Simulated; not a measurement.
What DFT gives for AuI$_{3}$

```
I Au
1.0
     6.78406    0.00000    0.00000
     0.00000    6.78406    0.00000
     0.00000    0.00000    6.78406
I Au
6 2
Direct
  0.25000 0.00000 0.50000
  0.50000 0.75000 0.00000
  0.75000 0.00000 0.50000
  0.50000 0.25000 0.00000
  0.00000 0.50000 0.75000
  0.00000 0.50000 0.25000
  0.00000 0.00000 0.00000
  0.50000 0.50000 0.50000
```

The numbers come from plane-wave PAW DFT: PBE, no spin polarisation, 420 eV, 4×4×4 Γ-centred k points, fermi-dirac occupations (width 0.0155 eV). Nothing was relaxed.

Electronic structure: It is a metal, with about 7.4 states/eV a cell as the mean within 0.25 eV of the Fermi level, mostly I p (88 %).
Formation energy: 0.66 eV an atom against the elements' usual phases (free molecules for gases, crystals otherwise, with no correction for O₂ or N₂), so at this geometry it isn't bound against them. Relaxing would lower it.
Contacts: I–I at 3.39 Å: least valence density 0.15 e/Å³ and ELF 0.29 there. I–Au at 3.79 Å: least valence density 0.06 e/Å³ and ELF 0.07 there. These are pseudo-fields; inside the PAW spheres they differ from the all-electron ones.
Stress: The pressure is -3.3 GPa (compression positive), so with the atoms held at these fractions the cell would first shrink.
Charges: Bader charges in e: Au +0.28, I -0.09. In the mean Au gives up most and I takes most.

Origin: a known structure type with other elements, at an estimated volume, so it need not be a known compound.

Run time: the run behind this (8 atoms in its input) needed 63 s (wall time) on one thread (processor not recorded). The program was a development build.
